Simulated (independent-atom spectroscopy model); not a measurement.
Simulated ion backscattering from a thin film (Rutherford cross sections with L'Ecuyer screening, mean atomic weights, no energy loss or resonances); ideal resolution, and atoms about as light as the ion give no peak. Conditions: 2 MeV ⁷Li ions, scattering angle 160°.

**Question.** Which composition gives this spectrum?

| energy (keV) | relative intensity |
| --- | --- |
| 588 | 1.9 |
| 1615 | 100.0 |
| 1669 | 70.9 |

In this model the signal per atom, relative to the largest, is 0.0267 for the peak at 588, 0.705 for the peak at 1615, 1.00 for the peak at 1669.

A. Na₂Sm₃Te₄
B. Na₂SmTe
C. NaSmTe₂
D. Na₂Sm₃Te₂

**Answer.** C. Assignments: 588 Na, 1615 Te, 1669 Sm. Intensity over signal per atom gives Na 1.9/0.0267 ≈ 71, Te 100.0/0.705 ≈ 140, Sm 70.9/1.00 ≈ 71, in the ratio 1 : 2 : 1.
